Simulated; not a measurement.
The relaxed structure here is a generated cell of Ti: the first start was made by a random draw of sites in a space group, and the end was not matched to a known phase here, so it may be hypothetical. Known forms of Ti include space group No. 194.

The end point of a relaxation of Ti. Space group Amm2 (No. 38). Level of theory: PBEsol (plane waves to 420 eV, PAW, scalar-relativistic).

Space group Amm2 (No. 38); a = 4.4898 Å, b = 4.6383 Å, c = 5.3182 Å, α = β = γ = 90.00°

| atom | site | symmetry | x | y | z |
|---|---|---|---|---|---|
| Ti | 2a | mm2 | 0.0000 | 0.0000 | 0.0256 |
| Ti | 2b | mm2 | 0.5000 | 0.5000 | 0.7346 |
| Ti | 2a | mm2 | 0.0000 | 0.0000 | 0.5374 |
(The calculation used a cell of 3 atoms; values per cell refer to that cell.)

```json
{
 "volume_per_atom": "18.46 Å³",
 "band_gap": "zero (metallic)",
 "Density of states at the Fermi level": "about 1.5 states/eV/atom (0.05 eV Fermi–Dirac broadening, 10×13×13 k-mesh)",
 "shortest_distances": "Ti–Ti 2.32 Å",
 "k-mesh": "10×13×13"
}
```

Band energies at high-symmetry points (eV from the Fermi level; labels of this space group; no spin-orbit coupling), from −5 eV up to 1.1 eV:

```csv
point,energies
Γ,-2.81 -2.04 -1.47 -0.53 0.03 0.59 0.80
Y,-2.31 -1.51 -1.32 -1.18 -1.14 -0.35 0.40 0.57
C0,-2.23 -1.54 -1.39 -1.11 -1.09 -0.30 0.40 0.49
Σ0,-2.23 -1.54 -1.39 -1.11 -1.09 -0.30 0.40 0.49
Z,-3.82 -3.14 -3.04 -1.59 -1.39 -0.73 -0.16 0.69
A0,-2.42 -1.93 -1.43 -0.82 -0.54 0.00 0.10
E0,-2.42 -1.93 -1.43 -0.82 -0.54 0.00 0.10
T,-2.49 -1.95 -1.52 -0.96 -0.21 -0.07 0.00
```

No spin polarisation in the result.

The run could not lose the symmetry of its start: the end is stationary, and may be a saddle point rather than a minimum.
